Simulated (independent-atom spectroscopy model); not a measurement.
## KMo₃S₃: electron backscattering and penetration

Material: KMo₃S₃, density 4.675 g/cm³ (from a DFT-relaxed cell). Simulated by single-scattering Monte Carlo in a thick homogeneous target (6000 tracks per energy, so values carry statistical noise): Dirac partial-wave elastic cross sections of free atoms and continuous slowing down by the Joy-Luo formula, without straggling or secondary electrons. Tracks are followed down to 3 % of the beam energy or 100 eV, whichever is larger.

Beam tilt 60° from the normal.

```
beam (keV)  backscatter coefficient  mean exit energy / beam energy  depth holding 99 % of tracks (nm)  median deposition depth (nm)  radius holding 90 % of exits (nm)
         7                     0.50                            0.77                                310                            80                                190
        30                     0.53                            0.79                               3400                           920                               2100
        50                     0.53                            0.79                               8200                          2200                               5000
```

Run: 2.3 s of CPU time on 1 thread of Intel(R) Xeon(R) Processor @ 2.60GHz (shared host), peak memory 0.87 GiB.
